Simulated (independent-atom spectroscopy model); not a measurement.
# X-ray reflectivity of V / SrTiO₃

Model calculation of the specular X-ray reflectivity by Parratt recursion with Névot-Croce roughness and Henke factors; no beam divergence or background; θ is the grazing angle of incidence, not 2θ. Photon energy 8047.8 eV; layers from the top.

```
 layer  density (g/cm³)  thickness (nm)  roughness of its top (nm)
     V             5.73            5.65                       0.92
SrTiO₃             5.12       substrate                       0.48
```

(θ (°), log₁₀ R): (0.100, -0.03), (0.150, -0.04), (0.200, -0.06), (0.250, -0.10), (0.300, -0.19), (0.350, -0.82), (0.400, -1.19), (0.450, -1.47), (0.500, -1.72), (0.550, -1.96), (0.600, -2.20), (0.650, -2.44), (0.700, -2.69), (0.750, -2.94), (0.800, -3.18), (0.850, -3.41), (0.900, -3.61), (0.950, -3.77), (1.000, -3.88), (1.050, -3.97), (1.100, -4.05), (1.150, -4.15), (1.200, -4.26), (1.250, -4.39), (1.300, -4.54), (1.350, -4.72), (1.400, -4.94), (1.450, -5.19), (1.500, -5.49), (1.550, -5.86), (1.600, -6.31), (1.650, -6.73), (1.700, -6.76), (1.750, -6.57), (1.800, -6.44), (1.850, -6.39), (1.900, -6.39), (1.950, -6.45), (2.000, -6.54), (2.050, -6.66), (2.100, -6.82), (2.150, -7.01), (2.200, -7.22), (2.250, -7.45), (2.300, -7.67), (2.350, -7.85), (2.400, -7.96), (2.450, -8.00), (2.500, -8.01), (2.550, -8.02)

The reflectivity stays below one half from 0.35° on. Away from its ends the grid shows 1 minimum deeper than 0.02 in log₁₀ R, and log₁₀ R is -8.0 at 2.55°.
